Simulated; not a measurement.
AlNi:
```yaml
crystal:
  lattice:
    - [0.00000, 2.89026, 2.89026]
    - [2.89026, 0.00000, 2.89026]
    - [2.89026, 2.89026, 0.00000]
  atoms:
    - { symbol: Ni, position: [0.00000, 0.00000, 0.00000] }
    - { symbol: Ni, position: [0.25000, 0.25000, 0.25000] }
    - { symbol: Al, position: [0.50000, 0.50000, 0.50000] }
    - { symbol: Al, position: [0.75000, 0.75000, 0.75000] }
```

Relaxed with PBEsol. Special points in fractions of this cell's reciprocal vectors: Γ (0.000, 0.000, 0.000); X (0.500, 0.000, 0.500); U (0.625, 0.250, 0.625); K (0.375, 0.375, 0.750); L (0.500, 0.500, 0.500); W (0.500, 0.250, 0.750).

Task: List the band energies nearest the Fermi level at these points for DFT-PBEsol with PAW potentials.

Result: In eV from the Fermi level; about four levels below and three above (degenerate sets whole), none deeper than 8.9 eV; points with the same levels are listed once.

```
k                          below                above
-  -----------------------------  -------------------
Γ  -2.62 -2.62 -2.62 -0.87 -0.87       2.18 2.18 2.18
X        -1.17 -1.17 -0.92 -0.92  1.75 1.75 8.89 8.89
U        -1.03 -1.03 -0.93 -0.85       1.81 4.09 6.65
L  -1.66 -1.66 -1.21 -1.20 -1.20       1.51 1.51 2.08
W        -1.17 -1.17 -0.97 -0.97  4.41 4.41 4.50 4.50
```

Space group Fd-3m. The start of the workflow was typed in or built on a structure type; neither database checked (COD, Materials Project) lists it. It is not the phase usual at ambient conditions (space group No. 221). The cell was relaxed with PBEsol under the symmetry of its start. At this level the phase is mechanically unstable. The workflow began spin-polarised and lost its moments.

Potentials: the earlier of the program's two PAW sets. The files were generated under PBE; for other functionals the program regenerates the frozen cores, and for LDA and PBEsol the local potential too.
